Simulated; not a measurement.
Relaxed TaC (rock salt):

```
TaC
1.0
    0.00000     4.47589     4.47589
    2.23794     2.23794     4.47589
    2.23794     2.23794     0.00000
C Ta
2 2
Direct
  0.00000   0.00000   0.00000
  0.50000   0.00000   0.00000
  0.00000   0.50000   0.50000
  0.50000   0.50000   0.50000
```

A phonon eigenvector at X = (0.5, 0.5, 0.0) is frozen into this cell: atom i moves by Q times the vector below, so Q is the largest atomic displacement, in Å. The cell is held. It is one choice among 2 degenerate patterns. (q is in reciprocal vectors of the primitive cell; the cell shown is doubled to hold the pattern.)

```tsv
atom	x	y	z
C1	0.000	0.499	0.000
C2	0.000	-0.499	0.000
Ta3	0.000	-1.000	0.000
Ta4	0.000	1.000	0.000
```

Method: PBE (plane waves to 420 eV, PAW, scalar-relativistic). k mesh 18×18×18 (Γ-centred), Fermi-Dirac smearing 0.05 eV. Energies are smeared free energies. Stress and pressure are positive under compression. With partly filled bands, energies and forces of such displacements shift with the k mesh and the smearing. Spin-orbit coupling is left out, though Ta is heavy. TaC is run without spin polarisation. TaC was relaxed with its symmetry unable to fall. The PAW data are the program's earlier set. The zero of ΔE is the undisplaced structure.

```
Q (Å)   ΔE (eV/cell)  P (GPa)  −dE/dQ from forces (eV/Å)
------  ------------  -------  -------------------------
-0.100         0.146      1.0                      2.931
-0.083         0.101      0.7                      2.435
-0.067         0.065      0.5                      1.944
-0.050             …      0.2                      1.458
-0.033             …      0.1                      0.973
-0.017         0.004      0.0                      0.487
0.000          0.000      0.0                      0.000
0.017          0.004      0.0                     -0.487
0.033              …      0.1                     -0.973
0.050              …      0.2                     -1.458
0.067          0.065      0.5                     -1.944
0.083          0.101      0.7                     -2.435
0.100          0.146      1.0                     -2.931
```

Task: Complete the blanks.

Result: 
- -0.050, ΔE (eV/cell): 0.036
- -0.033, ΔE (eV/cell): 0.016
- 0.033, ΔE (eV/cell): 0.016
- 0.050, ΔE (eV/cell): 0.036

(A displaced cell: forces are minus the slopes of the energy, force constants its curvatures, and phonons follow from these.)
